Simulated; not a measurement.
InN (rock salt, Fm-3m) at seven volumes, plane-wave PAW HSE06, scaled uniformly. One row is withheld.

```json
[
 {"V (Å³/atom)": "11.352", "P (GPa)": "22.50", "gap on the k-mesh (eV)": "1.87"},
 {"V (Å³/atom)": "11.726", "P (GPa)": "13.69", "gap on the k-mesh (eV)": "1.59"},
 {"V (Å³/atom)": "12.100", "P (GPa)": "?", "gap on the k-mesh (eV)": "?"},
 {"V (Å³/atom)": "12.474", "P (GPa)": "-0.02", "gap on the k-mesh (eV)": "1.05"},
 {"V (Å³/atom)": "12.849", "P (GPa)": "-5.32", "gap on the k-mesh (eV)": "0.81"},
 {"V (Å³/atom)": "13.223", "P (GPa)": "-9.78", "gap on the k-mesh (eV)": "0.57"},
 {"V (Å³/atom)": "13.597", "P (GPa)": "-13.54", "gap on the k-mesh (eV)": "0.34"}
]
```

Fit the shown pressures and predict the withheld one.

P = (3/2)B₀(x^(7/2) − x^(5/2))[1 + (3/4)(B′ − 4)(x − 1)] with x = (V₀/V)^(2/3). Least squares on the six rows gives V₀ = 12.473 Å³/atom, B₀ = 192 GPa, B′ = 4.66. At V = 12.100, x = 1.0204 and P = 6.26 GPa. The run itself gave 6.25 GPa.

Do the same for the gap.

A parabola in y = ln(V/V₀) gives E_g = 1.06 + (-8.5)y + (2)y² eV; at y = -0.0304 that is 1.32 eV. The run gave 1.31 eV.

This is a known high-pressure phase of the composition, computed here without temperature. The cell was relaxed at zero pressure with HSE06 under the symmetry of its start, then scaled to the other volumes; its stability against distortions is not shown here. Spin–orbit coupling is left out wherever it is not named.

Potentials: the later of the program's two PAW sets.
